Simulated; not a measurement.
Crystals of one structure type (MoSi2 or CaC2 type), relaxed and computed with PBE (plane waves, PAW).

```csv
crystal,a (Å),V (Å³/atom),spin order and moments (μB),ΔH_f (eV/atom)
CoGe2,3.302,14.42,moments vanished,0.18
NiGe2,3.400,15.30,moments vanished,0.14
YGe2,3.564,21.25,not spin-polarised,-0.40
ZrGe2,3.455,18.42,not spin-polarised,-0.34
Ge2Pd,3.519,17.20,not spin-polarised,-0.07
HfSi2,3.275,16.17,not spin-polarised,-0.33
HfGe2,?,?,not spin-polarised,?
```

**Question.** What belongs in the gaps?

**Answer.** 
- HfGe2, a (Å): 3.465
- HfGe2, V (Å³/atom): 18.19
- HfGe2, ΔH_f (eV/atom): -0.25

Constructed cells (a structure type filled with these elements, in neither database checked): CoGe2, MoSi2 or CaC2 type; NiGe2, MoSi2 or CaC2 type; YGe2, MoSi2 or CaC2 type; ZrGe2, MoSi2 or CaC2 type; Ge2Pd, MoSi2 or CaC2 type; HfSi2, MoSi2 or CaC2 type; HfGe2, MoSi2 or CaC2 type. Began spin-polarised and lost the moments: CoGe2, MoSi2 or CaC2 type; NiGe2, MoSi2 or CaC2 type. All cells were relaxed under the symmetry of their starts (and spin orders); stability against distortions was not tested throughout. Rows with no word on spin ran without spin polarisation. Scalar-relativistic: spin–orbit coupling is off unless named, which matters more the heavier the elements.

Potentials: the later of the program's two PAW sets.

Formation energies count from the lowest solids of the elements computed at the same level, not from gases.
